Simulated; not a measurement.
SrO (rock salt), relaxed with r²SCAN (plane waves, PAW): a = 5.160 Å, b = 5.160 Å, c = 5.160 Å, α = 90.00°, β = 90.00°, γ = 90.00°.

```
Item                                  Value
------------------------------------  -----
gap (eV)                               3.80
ΔH_f (eV/atom)                        -2.96
B₀ by P(V) fit (GPa)                   93.6
K_Hill (GPa)                           93.6
G_Hill (GPa)                           59.9
ε∞                                     3.52
ε0                                     17.0
highest Γ mode, no LO–TO term (cm⁻¹)    214
electron conductivity mass (mₑ)        0.51
Θ_D (K)                                 442
```

### Question
The same phase is relaxed and computed with LDA in the same code. What are the cell and these values now?

### Answer
a = 5.065 Å, b = 5.065 Å, c = 5.065 Å, α = 90.00°, β = 90.00°, γ = 90.00°.

gap (eV): 3.12
ΔH_f (eV/atom): -2.93
B₀ by P(V) fit (GPa): 104
K_Hill (GPa): 104
G_Hill (GPa): 64.1
ε∞: 3.87
ε0: 18.6
highest Γ mode, no LO–TO term (cm⁻¹): 216
electron conductivity mass (mₑ): 0.49
Θ_D (K): 454

All cells were relaxed under the symmetry of their starts (and spin orders). Scalar-relativistic: spin–orbit coupling is off unless named, which matters more the heavier the elements.

Potentials: the earlier of the program's two PAW sets. The files were generated under PBE; for other functionals the program regenerates the frozen cores, and for LDA and PBEsol the local potential too.

The program is a plane-wave DFT code.

Formation energies count from the lowest solids of the elements computed at the same level, not from gases.
